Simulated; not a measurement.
Input:

Input:
```yaml
crystal:
  lattice:
    - [-1.4632351137, 1.4632351137, 1.4632351137]
    - [1.4632351137, -1.4632351137, 1.4632351137]
    - [1.4632351137, 1.4632351137, -1.4632351137]
  atoms:
    - { symbol: V, position: [0.0, 0.0, 0.0] }
kpoints:
  mp_grid: { grid: [19, 19, 19] }
basis: { xc_grid: 2 }
hamiltonian:
  xc: lda
  pseudopotentials: { paw: { folder: ./paw }, kind: paw }
scf:
  occupations: { method: gaussian, width: 0.1 }
relax:
  f_tol: 0.01
  max_steps: 60
  cell: { stress_tol: 0.015 }
output: { eigenvalues: true }
```

Output (shortened):

```
Pseudopotential: V, paw, valence charge 13
Functional definition: SPW92
Crystal: 1 atoms, lattice volume = 12.531 Å³
Basis set: ecut = 420 eV, 225 PW (Γ), exchange–correlation on 36×36×36 points (8 copies of the dense FFT grid, shifted against one another)
Bands: 11, of which v1, the nominal top of the filled ones, is band 7 counted from 1 (6 counted from 0)
Symmetry: 48 space group operations
Space group: Im-3m (ITA 229), of the structure as read, at distance tolerance 2.3e-5 Å
k-points: 220 of 6859
SCF iter   1: F=—  HF=-2860.715474 eV  |F-HF|=—  |Δ(HF+E_count)|=         —  Δρ=8.50e-2  dr2=8.04e-1  ethr=3.10e-3  ⟨swp⟩=4.0  Hψ=12067  notcnv=0
preconditioner: auto → none
SCF iter   2: F=—  HF=-2860.497736 eV  |F-HF|=—  |Δ(HF+E_count)|=   2.18e-1  Δρ=4.39e-2  dr2=1.43e-1  ethr=3.10e-3  ⟨swp⟩=2.6  Hψ=6503  notcnv=0  defer=62
SCF iter   3: F=—  HF=-2860.460238 eV  |F-HF|=—  |Δ(HF+E_count)|=   3.75e-2  Δρ=1.15e-2  dr2=3.97e-3  ethr=1.10e-3  ⟨swp⟩=2.8  Hψ=4590  notcnv=0  defer=62
SCF iter   4: F=—  HF=-2860.467727 eV  |F-HF|=—  |Δ(HF+E_count)|=   7.49e-3  Δρ=2.20e-3  dr2=4.98e-4  ethr=3.05e-5  ⟨swp⟩=2.0  Hψ=4776  notcnv=0  defer=62
SCF iter   5: F=—  HF=-2860.467587 eV  |F-HF|=—  |Δ(HF+E_count)|=   1.41e-4  Δρ=1.32e-4  dr2=1.65e-6  ethr=3.83e-6  ⟨swp⟩=2.7  Hψ=3514  notcnv=0  defer=62
SCF iter   6: F=—  HF=-2860.467585 eV  |F-HF|=—  |Δ(HF+E_count)|=   2.17e-6  Δρ=4.04e-6  dr2=9.27e-10  ethr=7.69e-10  ⟨swp⟩=5.7  Hψ=11531  notcnv=0
SCF iter   7: F=-2860.467585 eV  HF=-2860.467585 eV  |F-HF|=8.64e-12  |Δ(HF+E_count)|=  2.31e-10  Δρ=2.97e-7  dr2=8.03e-12  ethr=7.13e-12  ⟨swp⟩=1.1  Hψ=6219  notcnv=0
SCF 1 converged in 7 iterations: F = -2860.467585 eV  dr2 = 8.03e-12
relax step   1: F+E_penalty+E_count = -2860.46758461 eV  Δ(F+E_penalty+E_count) = +0.000e0 eV  max|allowed force component| = 0.000e0 eV/Å  Δτ_max = 0.0000 Å  P = -0.125 GPa  Ω = 12.531 Å³  (7 SCF iters, dr2 threshold 1.00e-7 eV, accepted)
Crystal: 1 atoms, lattice volume = 12.525 Å³
iter 1 solved again at ethr=4.20e-10 eV; its pass at ethr=3.10e-3 eV (dr2=5.46e-8 eV) is discarded
SCF iter   1: F=—  HF=-2860.467593 eV  |F-HF|=—  |Δ(HF+E_count)|=         —  Δρ=2.66e-5  dr2=6.23e-8  ethr=4.20e-10  ⟨swp⟩=2.0  Hψ=15506  notcnv=0
preconditioner: auto → none
SCF iter   2: F=-2860.467593 eV  HF=-2860.467593 eV  |F-HF|=6.32e-9  |Δ(HF+E_count)|=   1.55e-8  Δρ=1.74e-5  dr2=1.44e-8  ethr=3.01e-10  ⟨swp⟩=1.8  Hψ=7785  notcnv=0
SCF 2 converged in 2 iterations: F = -2860.467593 eV  dr2 = 1.44e-8
relax step   2: F+E_penalty+E_count = -2860.46759348 eV  Δ(F+E_penalty+E_count) = -8.873e-6 eV  max|allowed force component| = 0.000e0 eV/Å  Δτ_max = 0.0000 Å  P = -0.009 GPa  Ω = 12.525 Å³  energy of the carried Pulay correction = +5.998e-6 eV  (2 SCF iters, …
Crystal: 1 atoms, lattice volume = 12.525 Å³
iter 1 solved again at ethr=3.86e-9 eV; its pass at ethr=3.10e-3 eV (dr2=5.02e-7 eV) is discarded
SCF iter   1: F=—  HF=-2860.467583 eV  |F-HF|=—  |Δ(HF+E_count)|=         —  Δρ=1.70e-5  dr2=1.40e-8  ethr=3.86e-9  ⟨swp⟩=2.6  Hψ=18679  notcnv=0
preconditioner: auto → none
SCF iter   2: F=—  HF=-2860.467583 eV  |F-HF|=—  |Δ(HF+E_count)|=   7.30e-9  Δρ=5.05e-6  dr2=1.41e-9  ethr=1.08e-10  ⟨swp⟩=2.0  Hψ=3415  notcnv=0
SCF iter   3: F=—  HF=-2860.467583 eV  |F-HF|=—  |Δ(HF+E_count)|=   3.45e-9  Δρ=4.45e-6  dr2=1.29e-9  ethr=1.09e-11  ⟨swp⟩=2.0  Hψ=3829  notcnv=0
SCF iter   4: F=—  HF=-2860.467583 eV  |F-HF|=—  |Δ(HF+E_count)|=  7.69e-10  Δρ=3.72e-7  dr2=1.31e-11  ethr=9.91e-12  ⟨swp⟩=2.1  Hψ=3095  notcnv=0
SCF iter   5: F=-2860.467583 eV  HF=-2860.467583 eV  |F-HF|=4.55e-13  |Δ(HF+E_count)|=  1.32e-11  Δρ=1.71e-8  dr2=2.59e-14  ethr=1.00e-12  ⟨swp⟩=2.6  Hψ=8476  notcnv=0
SCF 3 converged in 5 iterations: F = -2860.467583 eV  dr2 = 2.59e-14
relax step   3: F+E_penalty+E_count = -2860.46758254 eV  Δ(F+E_penalty+E_count) = +1.094e-5 eV  max|allowed force component| = 0.000e0 eV/Å  Δτ_max = 0.0000 Å  P = -0.010 GPa  Ω = 12.525 Å³  stress off target by 1.00e-2 GPa  SCF on the basis re-selected at …
basis re-selected at this cell: Δ(F+E_penalty+E_count) = +1.094e-5 eV, ΔP = -0.001 GPa vs the last step
SCF converged after 5 iterations
Stability not checked: this state was not tested for a lower state beside it, because too few of the mixer's solves of this state at the end of the SCF gave a …
Free energy (F): -2860.467583 eV
Harris-Foulkes:  -2860.467583 eV  (|F-HF|=4.55e-13)
Internal energy: -2860.459778 eV  (E = F + TS)
E sigma→0 (E₀):  -2860.463681 eV
Entropy (-TS):   -0.007804 eV (-7.804 meV/atom)
Fermi energy:    17.667168 eV
--- Per-component energies (eV) ---
  E_band       = -126.168807
  E_kinetic    = 297.508333
  E_local      = -934.067901  (includes V_loc(G=0)·N_el)
  E_nonlocal   = 87.016194
  E_hartree    = 391.620997
  E_xc         = -115.017312
  E_vxc        = -146.286941  (∫ρ·V_xc dr)
  E_paw        = -1074.468019  (= ΣΔE_a)
  E_vpaw       = -213.581475  (= ΣTr[D̂ρ^β])
  E_aug_tail   = 0.000984  (compensation charges beyond the density's cutoff)
  E_ewald      = -1513.399205
  E_core_change = 0.346150  (= ΣΔE_core)
  E_smearing   = -0.007804  (= −TS)
  E_closure    = 0.000000  (closes the sum)
  Σ components = -2860.467583   (vs F -2860.467583, Δ=0.00e0)
  [band-id]    e_kinetic+e_local+e_nonlocal+2·e_hartree+e_vxc+e_vpaw+e_augmentation_tail = -126.168812   (vs E_band -126.168807, Δ=-5.71e-6)
--- Forces (eV/Å), atoms counted from 1 ---
  atom   1  V      0.00000000     0.00000000     0.00000000
  max |Σ_I F_I| component: 0.0 eV/Å
--- Stress (GPa, compression-positive) ---
       -0.010044       0.000000       0.000000
        0.000000      -0.010044       0.000000
        0.000000       0.000000      -0.010044
  P = ⅓ Tr σ = -0.0100 GPa (-0.100 kbar)
--- Band table (eV; the first three rows and the last of 220) ---
  k-point 0: bands = ["-45.3406", "-18.8123", "-18.8123", "-18.8123", "10.9996", "18.0685", "18.0685", "18.0685", "20.2600", "20.2600", "38.8738"]
  k-point 1: bands = ["-45.3334", "-18.8454", "-18.8222", "-18.8125", "11.1198", "18.0150", "18.0582", "18.1578", "20.1963", "20.2634", "38.6982"]
  k-point 2: bands = ["-45.3123", "-18.9406", "-18.8508", "-18.8134", "11.4705", "17.8632", "18.0121", "18.4211", "20.0459", "20.2758", "38.1596"]
  k-point 219: bands = ["-44.8836", "-19.5960", "-19.5896", "-19.5896", "14.3351", "14.3414", "21.6716", "21.6716", "21.7426", "28.3452", "28.7560"]
--- Relaxed structure (2 steps of the walk, 2 accepted, 1 SCFs on fresh bases) ---
  F+E_penalty+E_count = -2860.46758254 eV   max|allowed force component| = 0.000e0 eV/Å   (the final SCF, on the basis selected at the relaxed cell)
  cell:  # Å, volume = 12.5246 Å³
    - [-1.4629683388337351, 1.4629683388337351, 1.4629683388337351]
    - [1.4629683388337351, -1.4629683388337351, 1.4629683388337351]
    - [1.4629683388337351, 1.4629683388337351, -1.4629683388337351]
  atoms:
    - { symbol: V, position: [0.0, 0.0, 0.0] }
```

Cost: about 8 core-seconds (a rough figure) on shared cores.

The LDA relaxation kept the symmetry of its start. The run is not spin-polarised.

Potentials: the earlier of the program's two PAW sets. The files were generated under PBE; for other functionals the program regenerates the frozen cores, and for LDA and PBEsol the local potential too.

The program is a plane-wave DFT code.
